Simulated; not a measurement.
CF3 on a (100) slab of Si$_{3}$N$_{4}$ (P6_3/m (No. 176)), 10 planes, outer planes Si (top) and Si (bottom), its top face closed with Cl (H on the anions), its bottom face closed with Cl (H on the anions), 1 a cell of 44.4 Å², relaxed and still whole (its atoms last):

```xyz
40
Lattice="5.8226 0.0000 0.0000 0.0000 7.6192 0.0000 0.0000 0.0000 27.9311" Properties=species:S:1:pos:R:3 pbc="T T T"
Si    2.1835    4.0309   10.0575
Si    5.0948    4.0309   10.0575
N     0.7278    0.0000   10.5386
N     3.6391    0.0000   10.5386
N     0.7278    4.8389   10.5610
N     3.6391    4.8389   10.5610
N     2.1835    2.4388   10.7582
N     5.0948    2.4388   10.7582
Si    0.7278    1.5988   11.2062
Si    3.6391    1.5988   11.2062
Si    0.7278    6.2417   11.5894
Si    3.6391    6.2417   11.5894
N     2.1835    6.2097   12.5409
N     5.0948    6.2097   12.5409
N     0.7301    1.4111   12.9334
N     3.6371    1.3974   12.9287
Si    2.1866    1.3342   13.8895
Si    5.0919    1.3361   13.8851
Si    2.1764    5.9707   14.2683
Si    5.1017    5.9715   14.2678
N     0.7276    5.1145   14.7937
N     3.6392    5.1218   14.6390
N     2.1970    2.7267   14.9457
N     5.0811    2.7271   14.9436
N     2.1797   -0.0549   14.8945
N     5.0988   -0.0531   14.8914
Si    0.7275    3.4974   15.4431
Si    3.6392    3.5731   15.3754
Cl    2.1834    4.1002    8.0018
Cl    5.0949    3.6757    8.0365
H     0.7282    7.4770    9.5349
H     3.6259    7.4731    9.5356
H     2.1517    0.0933   15.8989
H     5.1241    0.0972   15.8956
Cl    0.7272    3.2876   17.5019
Cl    3.6391    4.0832   17.3756
C     2.1804    3.8095   20.5970
F     1.0365    3.5813   21.2375
F     3.1778    3.0997   21.1196
F     2.4717    5.1094   20.5802
```

The calculation used DFT PBE+D3(BJ), scalar-relativistic, plane waves, PAW. Plane waves to 420 eV, a k mesh through Γ of 3×2×1 on the computed 40-atom cell and Gaussian smearing (0.05 eV); collinear spin. The cell repeats along c with a dipole correction in the vacuum.

It binds with 0.14 eV a molecule against the clean slab and the free molecule (no zero-point or thermal terms); its shortest contact is C–Cl 3.46 Å. Take first-order desorption with no barrier to adsorption, no reaction on the face and an assumed prefactor of 10^13 s⁻¹.

Q: How long does a molecule stay at 300 K?

A: τ = ν⁻¹·exp(E/k_BT) with k_BT = 0.0259 eV: E/k_BT = 5.4, so τ ≈ 2×10^-11 s. At about one hit a site a second (10⁻⁶ mbar) the coverage is near τ × 1 s⁻¹, so a layer needs more than atmospheric pressure.

Q: Where does its peak lie in a desorption experiment heated at 2 K/s?

A: The peak obeys E/(k_B·T_p²) = (ν/β)·exp(−E/k_BT_p). Solving gives T_p ≈ 54 K (E/k_BT_p = 29.8). An error of 0.1 eV in E moves it by about 39 K, and larger molecules have larger prefactors, which lowers it.

Q: Is this physisorption or chemisorption?

A: The contact of 3.46 Å is 1.94 times the sum of covalent radii, and deformation and lateral interaction add up to -0.06 eV; under 0.01 e cross the plane between them. This is physisorption.

Wall-clock times, where recorded: PBE+D3(BJ) cell relaxation (14 atoms), 38 s on 4 threads; PBE+D3(BJ) single point (3 runs, 4 to 40 atoms), 23 s to 2.2 min each on 4 threads; PBE+D3(BJ) relaxation (4 runs, 4 to 40 atoms), 2 to 26 min each on 1 to 4 threads. They ran on various AMD EPYC and Intel Xeon processors (where recorded). Launch command of the longest: `dft run input.yaml --threads 4 --pin off --max-ram 10240MiB --backend cpu --events-out ev --progress --plain --runs-dir out`. Each time covers all that its run computed. Some hosts were shared with other jobs. The program was a development build.
